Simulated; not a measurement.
A starting guess for Ce:

```xyz
1
Lattice="0.0000 2.5800 2.5800 2.5800 0.0000 2.5800 2.5800 2.5800 0.0000" Properties=species:S:1:pos:R:3 pbc="T T T"
Ce     0.0000     0.0000     0.0000
```
Starting moments (μB, in the order of the atoms Ce): 1.0.

### Question
What pressure does DFT-PBE with PAW potentials find here?

### Answer
-5.2 GPa.

### Question
Cell and atoms are relaxed under the start's symmetry. What changes?

### Answer
The volume shrinks by 22.8 % and the energy changes by -184 meV/atom; space group Fm-3m. Structure at the end of this first relaxation, on an 11×11×11 k-mesh:
```xyz
1
Lattice="0.0000 2.3673 2.3673 2.3673 0.0000 2.3673 2.3673 2.3673 0.0000" Properties=species:S:1:pos:R:3 pbc="T T T"
Ce     0.0000     0.0000     0.0000
```

Symmetry was held in the PBE relaxation. The workflow began spin-polarised and lost its moments. The start has about the volume of γ-cerium, the room-temperature phase with local 4f moments; the end is non-magnetic and resembles the denser α phase, so the shrinkage isn't that of one phase settling. Other magnetic states weren't compared at the start's volume, where the pressure and energy may depend on them. The 4f shell is in the valence. No Hubbard U is applied. Scalar-relativistic: spin–orbit coupling is off unless named, which matters more the heavier the elements.

Potentials: the later of the program's two PAW sets.
